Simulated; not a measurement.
Ga2Pt and its competing phases

Level of theory: DFT PBE, scalar-relativistic, plane waves, PAW. All cells share a 420 eV cutoff and Γ-centred k meshes spaced at most about 0.3 Å⁻¹ (about 0.25 or finer for metals, 2π included). No spin polarisation.

Energies over the elements count from the elements' standard structures at the same level, with no fitted energy shifts.

All energies are static (0 K, no zero-point motion). These runs have no spin–orbit coupling, which can matter for Pt.

The competitors are the elements and 8 reference phases of this chemical system (from databases or known types: Ga2Pt, Ga3Pt2, Ga3Pt5, Ga5Pt, Ga7Pt3, GaPt, GaPt2, GaPt3), relaxed at the same level; other known phases may be missing.

The candidate was reached from: rutile type (P4_2/mnm).

```
Ga Pt
1.0
     6.15344    0.00000    0.00000
     0.00000    6.15344    0.00000
     0.00000    0.00000    3.38540
Ga Pt
4 2
Cartesian
  1.7533 1.7533 0.0000
  1.3234 4.8300 1.6927
  4.4001 4.4001 0.0000
  4.8300 1.3234 1.6927
  0.0000 0.0000 0.0000
  3.0767 3.0767 1.6927
```

**Question.** Where does it stand against these competitors?

**Answer.** Not the lowest form: another structure of the same formula lies lower. Its formation energy is -0.431 eV/atom. The lowest competing phase at this composition is this:

```csv
phase,space group,source,share of atoms,ΔE_f (eV/atom)
Ga2Pt,Fm-3m (No. 225),COD,1.0000,-0.573
```

The candidate lies 142 meV/atom above this phase (141 meV/atom from unrounded values). The candidate matches no cell in the subsets of the Crystallography Open Database and the Materials Project at hand. It is metastable at best. Whether it is a true minimum wasn't tested by phonons. It has the rutile type.
